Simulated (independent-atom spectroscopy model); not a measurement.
# X-ray reflectivity of GaP / Ti / La / BN / Al₂O₃

Calculated: specular X-ray reflectivity by Parratt recursion with Névot-Croce roughness and Henke factors; no beam divergence or background; θ is the grazing angle of incidence, not 2θ. Photon energy 6930.3 eV; layers from the top.

| layer | density (g/cm³) | thickness (nm) | roughness of its top (nm) |
| --- | --- | --- | --- |
| GaP | 3.68 | 9.43 | 0.94 |
| Ti | 4.28 | 4.76 | 0.72 |
| La | 6.07 | 5.47 | 0.71 |
| BN | 1.88 | 5.81 | 0.34 |
| Al₂O₃ | 3.95 | substrate | 0.19 |

(θ (°), log₁₀ R): (0.090, -0.01), (0.130, -0.02), (0.170, -0.02), (0.210, -0.03), (0.250, -0.05), (0.290, -0.11), (0.330, -0.36), (0.370, -0.49), (0.410, -1.29), (0.450, -1.39), (0.490, -1.15), (0.530, -1.30), (0.570, -1.83), (0.610, -3.35), (0.650, -2.55), (0.690, -2.24), (0.730, -2.37), (0.770, -2.74), (0.810, -3.17), (0.850, -3.41), (0.890, -3.90), (0.930, -4.44), (0.970, -3.50), (1.010, -3.24), (1.050, -3.36), (1.090, -3.93), (1.130, -4.15), (1.170, -3.41), (1.210, -3.14), (1.250, -3.12), (1.290, -3.29), (1.330, -3.54), (1.370, -3.67), (1.410, -3.62), (1.450, -3.65), (1.490, -3.83), (1.530, -4.23), (1.570, -4.78), (1.610, -4.93), (1.650, -4.88)

The reflectivity stays below one half from 0.33° on. Away from its ends the grid shows 6 minima deeper than 0.02 in log₁₀ R, and log₁₀ R is -4.9 at 1.65°.
